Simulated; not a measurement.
An input:

Input:
```yaml
crystal:
  lattice:
    - [-1.7340787414, 1.7340787414, 2.2863113489]
    - [1.7340787414, -1.7340787414, 2.2863113489]
    - [1.7340787414, 1.7340787414, -2.2863113489]
  atoms:
    - { symbol: In, position: [0.0, 0.0, 0.0] }
kpoints:
  mp_grid: { grid: [17, 17, 17] }
basis: { xc_grid: 2 }
hamiltonian:
  xc: pbe
  pseudopotentials: { paw: { folder: ./paw }, kind: paw }
scf:
  occupations: { method: gaussian, width: 0.1 }
relax:
  f_tol: 0.01
  max_steps: 60
  cell: { stress_tol: 0.008 }
output: { eigenvalues: true }
```

**Question.** How many symmetry operations and irreducible k-points will the run report?

**Answer.** 16 operations, 405 of 4913 k-points.

**Question.** With a cutoff of 420 eV, how many plane waves at Γ?

**Answer.** 535.

It took very roughly 40 core-seconds on shared server cores.

Space group I4/mmm (body-centred tetragonal). Its axis ratio c/a = 1.33 departs by over 6 % from that of the usual cell of this phase: another minimum, or an error of the functional. Symmetry was held in the PBE relaxation; its stability against distortions is not shown here.

Potentials: the earlier of the program's two PAW sets.

The program is a plane-wave DFT code.
